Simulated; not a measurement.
# Formation energy of CsCl-type AcP

Computed with an electronic-structure code (plane waves, PAW, 600 eV cutoff): r²SCAN, scalar-relativistic, no spin polarisation, Γ-centred 10×10×10 mesh, 0.05 eV Gaussian smearing. The datasets are the program's generated set soft_2.

The structure was built from a prototype; whether the compound forms in it isn't claimed.

Symmetry: Pm-3m, No. 221, cubic system. Conventional cell: a = 3.779 Å, b = 3.779 Å, c = 3.779 Å, α = 90.00°, β = 90.00°, γ = 90.00°. Ac (site symmetry m-3m) is surrounded by 8 P at 3.27 Å. P (site symmetry m-3m) is surrounded by 8 Ac at 3.27 Å. (Neighbours are counted to 15 % beyond the shortest distance.)

The elements were computed in their standard states with the same datasets, cutoff and functional (metals past bismuth relaxed, though not below 94.5 % of their measured volumes, the rest of the way estimated from pressure and bulk modulus). Total energies depend on the potentials used, so only differences within one code and one set of settings carry meaning.

Energy of the relaxed cell (2 atoms, smearing extrapolated to zero): -16804.572 eV. Elements, in eV/atom: Ac -16042.717, P -759.165.

Problem. What is the formation energy?

Solution. [-16804.572 − (1 × -16042.717 + 1 × -759.165)] / 2 = -1.34 eV/atom, or -130 kJ per mole of atoms.

The value is for 0 K, without zero-point energy. A negative value shows stability against the elements alone, not against other compounds or structures.

Bader charges against formal ones: Ac +1.77 (+3), P −1.77 (−3). The cations give up 59 % of the formal charge; Bader charges stay under formal ones because the anions' density reaches into the cations' basins, the more so the higher the formal charge and the softer the anion.

Formal charges Ac³⁺, P³⁻ balance and leave closed shells on every ion, yet the run finds no gap: the anions' valence bands overlap the cations' empty bands by 0.2 eV on the mesh. Semilocal functionals make gaps too small, by up to about 1 eV in such compounds, so the real crystal may have a narrow gap or be a semimetal.

No spin–orbit coupling, a notable omission for heavy elements.

Time and hardware: 6 of the runs behind this (r2SCAN single point; inputs of 2 atoms) took 5.1 to 21 s of wall time each (median 5.9 s), on 2 threads of Arm Neoverse V2. Launch command: `dft run input.yaml --threads 2 --pin off --max-ram 3072MiB --backend cpu --events-out ev --progress --plain --runs-dir out`. The hosts were shared, and the program was a development build.
